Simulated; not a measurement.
**MgI: balancing the decomposition**

Computed with DFT PBE, scalar-relativistic, plane waves, PAW. All cells share a 420 eV cutoff and Γ-centred k meshes spaced at most about 0.3 Å⁻¹ (about 0.25 or finer for metals, 2π included). No spin polarisation.

Formation energies are uncorrected and refer to the elements' standard structures at the same level.

These are static total energies at zero pressure. Weakly bound directions are ill-defined at this level, which has no dispersion term (MgI2 P-3m1). Spin–orbit coupling, which can matter for I, is left out. The reference form of I is held partly by dispersion forces, which this level lacks.

A trial structure of MgI (reached from: close-packed anion layers stacked AB; relaxed: space group P6_3mc (No. 186), a = 4.132 Å, c = 9.975 Å) has a formation energy of -0.263 eV/atom. At its composition the lowest mixture among the elements and 1 reference phase computed alike (others may be missing) consists of these:

| phase | source | ΔE_f (eV/atom) |
| --- | --- | --- |
| Mg (solid) | element | -0.002 |
| MgI2 (P-3m1) | Materials Project | -1.068 |

The lowest database cell of Mg (-0.002) lies slightly below the reference, hence the non-zero entry.

Question: Write the balanced decomposition and find its energy per atom, per formula unit and per mole of formula units.

Answer: Balancing Mg and I gives 2 MgI → Mg + MgI2. The left side holds 4 atoms, and the products take 1/4 (Mg) and 3/4 (MgI2) of them. The mixture therefore lies at 1/4 × (-0.002) + 3/4 × (-1.068) = -0.802 eV/atom. The reaction energy is -0.802 − (-0.263) = -0.539 eV/atom. Times 2 atoms that is -1.078 eV per MgI, and times 96.485 it is -104 kJ per mole of MgI. Decomposition is downhill, so the trial structure is unstable against this mixture.
